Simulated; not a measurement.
Given:

GeS:
```yaml
crystal:
  lattice:
    - [8.33496, 0.00000, 0.00000]
    - [0.00000, 3.58876, 0.00000]
    - [0.00000, 0.00000, 5.85307]
  atoms:
    - { symbol: Ge, position: [0.51646, 0.25000, 0.75516] }
    - { symbol: Ge, position: [0.01646, 0.25000, 0.74484] }
    - { symbol: Ge, position: [0.48354, 0.75000, 0.24484] }
    - { symbol: Ge, position: [0.98354, 0.75000, 0.25516] }
    - { symbol: S, position: [0.83109, 0.25000, 0.08116] }
    - { symbol: S, position: [0.33109, 0.25000, 0.41884] }
    - { symbol: S, position: [0.16891, 0.75000, 0.91884] }
    - { symbol: S, position: [0.66891, 0.75000, 0.58116] }
```

This is the r²SCAN-relaxed structure. Tensor components refer to the Cartesian frame of this cell.

**Question.** All from r²SCAN (plane waves, PAW), unless another level is named. Give the Debye temperature from the elastic constants.

**Answer.** 247 K.

**Question.** Predict the highest zone-centre frequency (without LO–TO term).

**Answer.** 9.58 THz.

**Question.** What about the elastic constants (relaxed ions, GPa)?

**Answer.** C11 = 32.0, C22 = 88.0, C33 = 31.2, C12 = 19.8, C13 = 7.9, C23 = 19.7, C44 = 26.9, C55 = 11.7, C66 = 21.9.

Space group Pnma. The r²SCAN relaxation kept the symmetry of its start. The volume moved by 57 % from the start of the relaxation.

Potentials: the later of the program's two PAW sets.
